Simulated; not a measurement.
PtS₂:
```
PtS2
1.0
    1.74001     1.00460     5.11428
   -1.74001     1.00460     5.11428
    0.00000    -2.00920     5.11428
Pt S
1 2
Direct
  0.00267   0.00267   0.00267
  0.75577   0.75577   0.75577
  0.57486   0.57486   0.57486
```

Relaxed with r²SCAN+D4. Special points in fractions of this cell's reciprocal vectors: Γ (0.000, 0.000, 0.000); T (0.500, 0.500, 0.500); H2 (0.808, 0.192, 0.500); H0 (0.500, -0.192, 0.192); L (0.500, 0.000, 0.000); S0 (0.346, -0.346, 0.000); S2 (0.654, 0.000, 0.346); F (0.500, 0.000, 0.500).

### Question
List the band energies nearest the Fermi level at these points for DFT-r²SCAN+D4 with PAW potentials.

### Answer
In eV from the Fermi level; about four levels below and three above (degenerate sets whole), none deeper than 8.9 eV; points with the same levels are listed once.

```csv
k,below,above
Γ,-5.00 -5.00 -3.01 -0.27 -0.27,0.42 0.77 0.77
T,-4.94 -4.94 -3.15 -2.00,0.13 0.13 0.38 0.38
H2,-3.82 -3.40 -2.98 -0.87,0.31 1.45 5.35
L,-3.38 -2.61 -2.30 -1.64,0.58 1.24 3.90
S0,-3.68 -3.48 -3.31 -0.87,0.32 1.47 5.04
F,-3.64 -2.93 -2.28 -2.20,0.49 1.84 4.81
```

Space group R3m. The cell is a constructed one: a structure type filled with these elements; neither database checked (COD, Materials Project) lists it. COD files the formula under space group No. 164. Its standing as an ambient phase is unchecked. The r²SCAN+D4 relaxation kept the symmetry of its start; whether a distortion lowers the energy is not shown. The run is not spin-polarised. Spin–orbit coupling is left out wherever it is not named.

Potentials: the earlier of the program's two PAW sets. The files were generated under PBE; for other functionals the program regenerates the frozen cores, and for LDA and PBEsol the local potential too.
